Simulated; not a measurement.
The relaxed structure here is a generated cell of Ti2C: the first start was made by a random draw of sites in a space group, and the end was not matched to a known phase here, so it may be hypothetical.

The end point of a relaxation of Ti2C. Space group P6₃/mmc (No. 194). All values below come from PBEsol (plane waves to 420 eV, PAW, scalar-relativistic).

Space group P6₃/mmc (No. 194); a = 3.471 Å, b = 3.471 Å, c = 8.514 Å, α = 90.00°, β = 90.00°, γ = 120.00°

| atom | site | symmetry | x | y | z |
|---|---|---|---|---|---|
| C | 2b | -6m2 | 0.0000 | 0.0000 | 0.2500 |
| Ti | 2a | -3m. | 0.0000 | 0.0000 | 0.0000 |
| Ti | 2d | -6m2 | 0.6667 | 0.3333 | 0.2500 |

Volume per atom: 14.80 Å³
Band gap: no gap (metallic)
Density of states at the Fermi level: about 1.9 states/eV/atom (0.05 eV Fermi–Dirac broadening, 15×15×6 k-mesh)
Shortest distances: C–Ti 2.00 Å; Ti–Ti 2.92 Å; C–C 3.47 Å
k-mesh: 15×15×6

Band energies at high-symmetry points (eV from the Fermi level; labels of this space group; no spin-orbit coupling), from −5 eV up to 1.1 eV:

```
point                                                                         energies
-----  -------------------------------------------------------------------------------
Γ                -4.58 -3.40 -3.40 -3.26 -2.99 -2.99 -1.71 -1.54 -0.04 -0.04 0.91 0.91
M               -4.26 -4.01 -3.63 -2.27 -1.85 -1.50 -1.09 -0.69 -0.21 -0.14 -0.01 0.61
K      -4.12 -2.89 -2.89 -2.49 -2.49 -2.09 -0.98 -0.98 -0.54 -0.54 0.21 0.21 0.85 0.85
A                  -3.69 -3.69 -3.21 -3.21 -3.21 -3.21 -2.01 -2.01 0.34 0.34 0.34 0.34
L        -3.87 -3.87 -3.26 -3.26 -1.57 -1.57 -1.11 -1.11 0.05 0.05 0.56 0.56 0.65 0.65
H              -3.12 -3.12 -2.77 -2.77 -2.63 -2.63 -1.07 -1.07 -0.25 -0.25 -0.11 -0.11
```

No spin polarisation in the result. A magnetic state may lie lower.

The run could not lose the symmetry of its start: the end is stationary, and may be a saddle point rather than a minimum.

All atoms sit on sites fixed by symmetry, so only the cell could relax.
